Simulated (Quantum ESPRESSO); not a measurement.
Band energies of Ga$_{3}$AlN$_{4}$

```
CELL_PARAMETERS angstrom
      5.14316     0.00000    -0.00026
      0.00000     3.16570     0.00000
     -0.00398     0.00000     5.47962
ATOMIC_POSITIONS crystal
  N  0.11961 0.50000 0.34018
  N  0.11760 0.00000 0.82629
  N  0.62029 0.00000 0.16615
  N  0.63130 0.50000 0.66732
  Al 0.00066 0.50000 0.66742
  Ga 0.49910 0.50000 0.33504
  Ga 0.49905 0.00000 0.83141
  Ga 0.99979 0.00000 0.16618
```

PBE (stringent potentials; Quantum ESPRESSO, PseudoDojo norm-conserving, 114 Ry, scalar-relativistic); path ΓYHCEM1AXH1,MDZ,YD; energies in eV from the valence-band maximum.

| k (1/Å) | point | band 39 | band 40 | band 41 | band 42 | band 43 | band 44 | band 45 | band 46 |
|---|---|---|---|---|---|---|---|---|---|
| 0.00 | Γ | -1.02 | -0.84 | -0.08 | -0.03 | 0.00 | 2.45 | 4.73 | 5.32 |
| 0.57 | Y | -1.80 | -0.77 | -0.61 | -0.57 | -0.33 | 4.64 | 4.81 | 6.23 |
| 0.98 |  | -1.47 | -1.23 | -1.01 | -0.94 | -0.74 | 4.86 | 5.06 | 6.17 |
| 1.18 | H | -1.85 | -1.56 | -1.15 | -1.12 | -1.08 | 5.43 | 5.49 | 5.56 |
| 1.18 | C | -1.85 | -1.56 | -1.15 | -1.12 | -1.08 | 5.43 | 5.49 | 5.56 |
| 1.58 |  | -2.02 | -1.72 | -1.71 | -1.66 | -1.60 | 5.77 | 5.81 | 5.84 |
| 1.98 |  | -1.95 | -1.71 | -1.62 | -1.61 | -1.56 | 4.67 | 4.76 | 4.83 |
| 2.18 | E | -1.81 | -1.75 | -1.71 | -1.64 | -1.62 | 4.46 | 4.53 | 4.61 |
| 2.18 | M1 | -1.81 | -1.75 | -1.71 | -1.64 | -1.62 | 4.46 | 4.53 | 4.61 |
| 2.56 |  | -2.90 | -1.68 | -1.46 | -1.43 | -1.41 | 5.46 | 5.54 | 5.67 |
| 2.75 | A | -3.20 | -1.68 | -1.45 | -1.42 | -1.40 | 5.83 | 6.00 | 6.09 |
| 2.95 |  | -2.44 | -1.76 | -1.62 | -1.34 | -1.30 | 5.81 | 6.03 | 6.31 |
| 3.34 |  | -1.49 | -1.42 | -1.34 | -1.10 | -0.87 | 5.54 | 5.60 | 5.78 |
| 3.74 | X | -1.65 | -0.72 | -0.67 | -0.35 | -0.35 | 4.52 | 4.59 | 4.67 |
| 4.12 |  | -1.64 | -1.46 | -1.46 | -0.96 | -0.75 | 5.07 | 5.18 | 5.47 |
| 4.31 | H1 | -1.85 | -1.56 | -1.15 | -1.12 | -1.08 | 5.43 | 5.49 | 5.56 |
| 4.31 | M | -1.81 | -1.75 | -1.71 | -1.64 | -1.62 | 4.46 | 4.53 | 4.61 |
| 4.72 |  | -2.47 | -1.83 | -1.82 | -1.10 | -0.99 | 4.76 | 4.87 | 5.15 |
| 4.92 | D | -2.57 | -2.17 | -2.10 | -0.97 | -0.85 | 4.99 | 5.32 | 5.73 |
| 5.12 |  | -2.84 | -2.08 | -2.04 | -1.21 | -1.12 | 5.48 | 5.60 | 5.95 |
| 5.50 | Z | -3.47 | -2.06 | -2.03 | -1.81 | -1.77 | 5.73 | 5.76 | 6.93 |
| 5.50 | Y | -1.80 | -0.77 | -0.61 | -0.57 | -0.33 | 4.64 | 4.81 | 6.23 |
| 5.64 |  | -1.85 | -0.79 | -0.76 | -0.59 | -0.48 | 4.79 | 4.98 | 6.49 |
| 5.92 |  | -2.31 | -1.15 | -1.06 | -1.00 | -0.90 | 5.42 | 5.71 | 6.81 |
| 6.21 |  | -2.63 | -1.68 | -1.60 | -1.05 | -0.96 | 5.41 | 5.63 | 6.00 |
| 6.49 | D | -2.57 | -2.17 | -2.10 | -0.97 | -0.85 | 4.99 | 5.32 | 5.73 |

The PBE gap is direct, 2.45 eV at Γ.

Spin-orbit splittings are left out.

Geometry relaxed with PBEsol.

The structure is a Materials Project entry; no match was found in the copy of COD used, and its stability was not checked.
